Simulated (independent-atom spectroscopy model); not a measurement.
Calculated thin-foil intensities (RBEB ionisation, xraylib yields and rates) for an ideal detector. Only a fixed set of main lines is modelled (Kα, Kβ; from Sc Lℓ, Lη, Lα, Lβ1-4,6,15, Lγ1-3; from Gd Mα and Mβ, which are rough), and Siegbahn partners within 80 eV are merged at their weighted mean. Lines under 0.5 % are left out. Conditions: 200 keV beam, spectrum up to 20 keV.

Task: Which composition gives this spectrum?

| energy (keV) | relative intensity |
| --- | --- |
| 1.792 | 3.9 |
| 1.876 | 1.4 |
| 2.042 | 100.0 |
| 2.124 | 41.3 |
| 2.171 | 0.63 |
| 2.196 | 6.6 |
| 2.219 | 1.2 |
| 2.304 | 0.51 |
| 2.503 | 0.96 |
| 3.045 | 2.8 |
| 3.272 | 0.90 |
| 3.443 | 74.1 |
| 3.663 | 31.3 |
| 3.734 | 13.1 |
| 3.792 | 0.56 |
| 3.905 | 8.8 |
| 4.132 | 3.8 |
| 4.376 | 2.6 |
| 15.691 | 17.6 |
| 15.775 | 33.7 |
| 17.662 | 8.4 |
| 17.969 | 1.2 |

In this model the signal per atom, relative to the largest, is 1.00 for the peak at 2.042, 0.926 for the peak at 3.443.

A. Zr₅Sn₄
B. ZrSn₂
C. Zr₅Sn₃
D. Zr₃Sn

Result: A. Assignments: 1.792 Zr Lℓ, 1.876 Zr Lη, 2.042 Zr Lα1,2, 2.124 Zr Lβ1, 2.171 Zr Lβ6, 2.196 Zr Lβ3,4, 2.219 Zr Lβ2,15, 2.304 Zr Lγ1, 2.503 Zr Lγ2,3, 3.045 Sn Lℓ, 3.272 Sn Lη, 3.443 Sn Lα1,2, 3.663 Sn Lβ1, 3.734 Sn Lβ3,4, 3.792 Sn Lβ6, 3.905 Sn Lβ2,15, 4.132 Sn Lγ1, 4.376 Sn Lγ2,3, 15.691 Zr Kα2, 15.775 Zr Kα1, 17.662 Zr Kβ1,3, 17.969 Zr Kβ2. Intensity over signal per atom gives Zr 100.0/1.00 ≈ 100, Sn 74.1/0.926 ≈ 80, in the ratio 5 : 4.
